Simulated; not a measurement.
MgS (rock salt), relaxed and computed with several functionals (plane waves, PAW).

| functional | a (Å) | gap (eV) | ΔH_f (eV/atom) | B₀ by P(V) fit (GPa) | electron conductivity mass (mₑ) |
|---|---|---|---|---|---|
| r²SCAN | 5.203 | 3.46 | -1.68 | 79.8 | 0.35 |
| PBE | 5.230 | 2.76 | -1.44 | 73.9 | 0.34 |
| PBEsol | 5.182 | 2.73 | -1.49 | 78.1 | 0.34 |

All cells were relaxed under the symmetry of their starts (and spin orders); stability against distortions was not tested throughout.

Potentials: the later of the program's two PAW sets.

The program is a plane-wave DFT code.

Formation energies count from the lowest solids of the elements computed at the same level, not from gases.
